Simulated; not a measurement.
PdS₂ in space group Pbca (No. 61; Pd on 4a, S on 8c), plane-wave PAW PBE, all energies at zero smearing, with the estimated change up to a 700 eV cutoff added, with one set of potentials and settings (totals compare only within such a set). Cell of 12 atoms (4 Pd, 8 S): -35111.372 eV.

| element | reference phase | E (eV/atom) |
|---|---|---|
| Pd | Fm-3m, 1 atoms in the cell | -6972.8544 |
| S | Fddd, 32 atoms in the cell | -902.0599 |

Formation energy per atom, worked out: (-35111.372 − 4×(-6972.8544) − 8×(-902.0599))/12 = -0.290 eV/atom (-28 kJ per mol of atoms), at 0 K, without zero-point energy or fitted corrections.

The first step of the workflow began from a Materials Project structure, measured or hypothetical; the Crystallography Open Database files this formula in space group No. 61, but the cells were not matched. Its standing as an ambient phase is unchecked. The PBE relaxation kept the symmetry of its start; whether a distortion lowers the energy is not shown. The run is not spin-polarised. The volume lies over 15 % above that of the usual cell of this phase: another minimum, or an error of the functional. A crystal of weakly bound layers computed without a dispersion correction: the cell and the soft elastic constants depend strongly on that. The references are the lowest solids computed at this level, not always the standard phases.

Potentials: the later of the program's two PAW sets.
